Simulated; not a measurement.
Mo₂CO₂:
```xyz
5
Lattice="2.8770 0.0000 0.0000 -1.4385 2.4915 0.0000 0.0000 0.0000 37.0000" Properties=species:S:1:pos:R:3 pbc="T T F"
O      0.0000     0.0000    15.9107
Mo     1.4385     0.8305    17.1268
C      0.0000     0.0000    18.5000
Mo     0.0000     1.6610    19.8732
O      0.0000     0.0000    21.0893
```
Free-standing layer in the xy plane with vacuum along z and no interaction between images.

Relaxed with PBE. Special points in fractions of this cell's reciprocal vectors: Γ (0.000, 0.000, 0.000); M (0.500, 0.000, 0.000); K (0.333, 0.333, 0.000).

Task: List the band energies nearest the Fermi level at these points for the unnamed program at the PBE level (PAW).

Result: In eV from the Fermi level; about four levels below and three above (degenerate sets whole), none deeper than 8.9 eV; points with the same levels are listed once.

| k | below | above |
|---|---|---|
| Γ | -1.59 -0.13 -0.13 -0.10 | 1.49 2.15 2.15 |
| M | -4.07 -2.04 -1.98 -1.34 | 0.26 2.30 2.51 |
| K | -3.55 -3.55 -2.99 -0.52 -0.52 | 1.65 1.65 3.58 |

Space group P-3m1 (M2XT2 MXene (hcp sites)-type). The layer was typed in or built on a layer type; whether it exists free-standing was not checked. The PBE relaxation kept the symmetry of its start; whether a distortion lowers the energy is not shown. The run is not spin-polarised. No Hubbard U is applied. Spin–orbit coupling is left out wherever it is not named.

Potentials: the later of the program's two PAW sets.
